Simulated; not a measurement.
## What DFT gives for LuN

```
Lu N
1.0
     0.00000    2.43708    2.43708
     2.43708    0.00000    2.43708
     2.43708    2.43708    0.00000
Lu N
1 1
Direct
  0.00000 0.00000 0.00000
  0.50000 0.50000 0.50000
```

Method: r2SCAN, no spin polarisation; PAW, plane waves to 500 eV, 9×9×9 Γ-centred mesh, fermi-dirac occupations (width 0.0424 eV), atoms fixed.

(1) What is the character of the valence top and the conduction bottom?

(2) Is it stable against the elements?

(3) Is the cell too large or too small?

(4) What is the band gap?

Origin: a known structure type with other elements, at an estimated volume, so it need not be a known compound.

## Answers

(1) Within 0.7 eV of the edges, the states project mainly on N p (80 %) below the gap and on Lu d (89 %) above it.

(2) -2.03 eV an atom against the elements' usual phases (free molecules for gases, crystals otherwise, with no correction for O₂ or N₂), so it is bound against them; other compounds may still compete. Relaxing would lower it.

(3) The pressure is -13.4 GPa (compression positive), so with the atoms held at these fractions the cell would first shrink.

(4) The gap is 0.50 eV, indirect (the least direct gap found is 1.20 eV). A semilocal functional usually gives too small a gap.

Run time: the run behind this (2 atoms in its input) needed 11 s on one thread (processor not recorded). The program was a development build.
